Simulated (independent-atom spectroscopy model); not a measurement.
Simulated: angle-resolved photoelectron peak ratio of a uniform film on a substrate, with effective attenuation lengths from TPP-2M inelastic mean free paths (nominal band gaps) corrected for elastic scattering by the single-scattering albedo, Dirac-Hartree-Slater cross sections, magic-angle geometry in the dipole approximation. Angles are from the surface normal. Film La (5.69 g/cm³) on Si (2.33 g/cm³), photon energy 1253.6 eV, peaks La 3d5/2 (film) and Si 2s (substrate).

Attenuation lengths: 0.880 nm for the film peak in the film, 1.85 nm for the substrate peak in the film and 2.33 nm in the substrate.

Q: The model is R = R∞·[1 − exp(−d/(L_f cos θ))]/exp(−d/(L_s cos θ)), with L_f and L_s the lengths of the film and substrate peaks in the film, and R∞ = 5.675 the ratio of the two bulk signals. How thick is the film?

```tsv
emission angle (°)	film/substrate ratio
0	5.36
10	5.45
20	5.72
30	6.24
40	7.13
45	7.78
50	8.66
55	9.87
```

A: d = 0.82 nm. At normal emission 1 − exp(−d/L_f) = 0.606 and exp(−d/L_s) = 0.642, which gives R ≈ 5.36.
